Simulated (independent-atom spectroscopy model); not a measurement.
Electron-excited X-ray lines of LiFePO₄

Material: LiFePO₄, density 3.732 g/cm³ (from a cell in the Crystallography Open Database). Calculated thin-foil intensities (RBEB ionisation, xraylib yields and rates) for an ideal detector. Only a fixed set of main lines is modelled (Kα, Kβ; from Sc Lℓ, Lη, Lα, Lβ1-4,6,15, Lγ1-3; from Gd Mα and Mβ, which are rough), and Siegbahn partners within 80 eV are merged at their weighted mean. Lines under 0.5 % are left out.

Conditions: 120 keV beam, spectrum up to 20 keV.

```
energy (keV)  assignment  relative intensity
       0.525     O Kα1,2               100.0
       0.615       Fe Lℓ                 3.8
       0.628       Fe Lη                 1.0
       0.705    Fe Lα1,2                36.1
       0.718      Fe Lβ1                10.3
       0.792    Fe Lβ3,4                 2.1
       2.010     P Kα1,2                42.4
       2.136     P Kβ1,3                 1.9
       6.400    Fe Kα1,2                45.3
       7.058    Fe Kβ1,3                 6.1
```

Question: How do the shares of the listed intensity compare with the atomic fractions?

Answer: Fe: 42.1 % of the intensity, 14.3 % of the atoms; O: 40.1 % of the intensity, 57.1 % of the atoms; P: 17.8 % of the intensity, 14.3 % of the atoms. Ionisation cross sections and fluorescence yields differ from line to line. No peak is listed for Li (not excited, outside the range or under the cut).
